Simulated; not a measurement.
ScCuO$_{2}$:
```
ScCuO2
1.0
    1.62188     0.93639     5.71517
   -1.62188     0.93639     5.71517
    0.00000    -1.87279     5.71517
Sc Cu O
1 1 2
Cartesian
  0.00000   0.00000   8.57275
  0.00000   0.00000   0.00000
  0.00000   0.00000  15.30638
  0.00000   0.00000   1.83911
```

Relaxed with PBE.

**Question.** Which orbitals make up the states near the band edges in PBE in a plane-wave PAW code?

**Answer.** Top 1 eV of the valence band: Cu 3d 80 %, O 2p 14 %. Bottom 1 eV of the conduction band: Sc 3d 52 %, Cu 4s 14 %, O 2p 9 %, Cu 3d 7 %, outside the projected shells 12 %. Projections are on Löwdin-orthogonalised atomic valence shells; empty p or d shells of many metals are not among them.

**Question.** Tabulate the density of states.

**Answer.** States/eV per cell of 4 atoms, in 0.25 eV bins, energy from the valence-band maximum.

| E (eV) | total | O 2p | Cu 3d | Sc 3d |
|---|---|---|---|---|
| -6.60 | 0.00 | 0.00 | 0.00 | 0.00 |
| -6.35 | 0.15 | 0.10 | 0.01 | 0.02 |
| -6.10 | 0.42 | 0.27 | 0.04 | 0.05 |
| -5.85 | 1.17 | 0.78 | 0.13 | 0.13 |
| -5.60 | 3.11 | 2.10 | 0.36 | 0.35 |
| -5.35 | 3.02 | 2.09 | 0.39 | 0.27 |
| -5.10 | 0.75 | 0.55 | 0.07 | 0.07 |
| -4.85 | 3.72 | 2.78 | 0.29 | 0.42 |
| -4.60 | 3.52 | 2.62 | 0.30 | 0.39 |
| -4.35 | 2.89 | 2.12 | 0.25 | 0.36 |
| -4.10 | 5.40 | 3.91 | 0.56 | 0.72 |
| -3.85 | 5.31 | 3.93 | 0.61 | 0.57 |
| -3.60 | 3.39 | 2.61 | 0.32 | 0.30 |
| -3.35 | 4.52 | 3.48 | 0.62 | 0.24 |
| -3.10 | 5.88 | 4.64 | 0.81 | 0.21 |
| -2.85 | 3.59 | 2.78 | 0.55 | 0.12 |
| -2.60 | 0.88 | 0.65 | 0.15 | 0.04 |
| -2.35 | 0.63 | 0.36 | 0.17 | 0.02 |
| -2.10 | 0.70 | 0.26 | 0.28 | 0.02 |
| -1.85 | 1.00 | 0.13 | 0.63 | 0.03 |
| -1.60 | 3.93 | 0.15 | 3.43 | 0.05 |
| -1.35 | 4.50 | 0.10 | 4.29 | 0.02 |
| -1.10 | 5.42 | 0.11 | 5.14 | 0.03 |
| -0.85 | 8.04 | 0.65 | 7.03 | 0.21 |
| -0.60 | 10.98 | 2.03 | 8.38 | 0.32 |
| -0.35 | 2.51 | 0.48 | 1.76 | 0.05 |
| -0.10 | 2.57 | 0.34 | 1.83 | 0.06 |
| 0.15 | 0.00 | 0.00 | 0.00 | 0.00 |
| 0.40 | 0.00 | 0.00 | 0.00 | 0.00 |
| 0.65 | 0.00 | 0.00 | 0.00 | 0.00 |
| 0.90 | 0.00 | 0.00 | 0.00 | 0.00 |
| 1.15 | 0.00 | 0.00 | 0.00 | 0.00 |
| 1.40 | 0.00 | 0.00 | 0.00 | 0.00 |
| 1.65 | 0.00 | 0.00 | 0.00 | 0.00 |
| 1.90 | 0.00 | 0.00 | 0.00 | 0.00 |
| 2.15 | 0.00 | 0.00 | 0.00 | 0.00 |
| 2.40 | 0.59 | 0.04 | 0.02 | 0.34 |
| 2.65 | 1.79 | 0.14 | 0.13 | 0.87 |
| 2.90 | 3.23 | 0.30 | 0.27 | 1.56 |
| 3.15 | 2.36 | 0.22 | 0.15 | 1.38 |
| 3.40 | 3.14 | 0.26 | 0.11 | 2.26 |
| 3.65 | 5.07 | 0.53 | 0.16 | 3.46 |
| 3.90 | 5.46 | 0.68 | 0.12 | 4.08 |
| 4.15 | 5.36 | 0.47 | 0.07 | 4.30 |
| 4.40 | 3.49 | 0.11 | 0.02 | 2.93 |
| 4.65 | 1.03 | 0.03 | 0.01 | 0.49 |
| 4.90 | 0.45 | 0.01 | 0.00 | 0.14 |
| 5.15 | 0.02 | 0.00 | 0.00 | 0.01 |
| 5.40 | 0.42 | 0.01 | 0.01 | 0.20 |
| 5.65 | 2.68 | 0.25 | 0.02 | 1.59 |
| 5.90 | 4.90 | 0.61 | 0.02 | 3.22 |
| 6.15 | 5.46 | 0.99 | 0.02 | 3.67 |
| 6.40 | 2.95 | 0.62 | 0.02 | 1.93 |
| 6.65 | 0.74 | 0.10 | 0.01 | 0.21 |
| 6.90 | 1.30 | 0.18 | 0.03 | 0.30 |

Space group R-3m. The workflow started from a Materials Project entry (that database holds measured and hypothetical structures alike); the Crystallography Open Database files this formula in space group No. 166, but the cells were not matched. Whether it is the stable phase at ambient conditions was not checked. Symmetry was held in the PBE relaxation; its stability against distortions is not shown here. No spin polarisation was allowed. No Hubbard U is applied.

Potentials: the later of the program's two PAW sets.
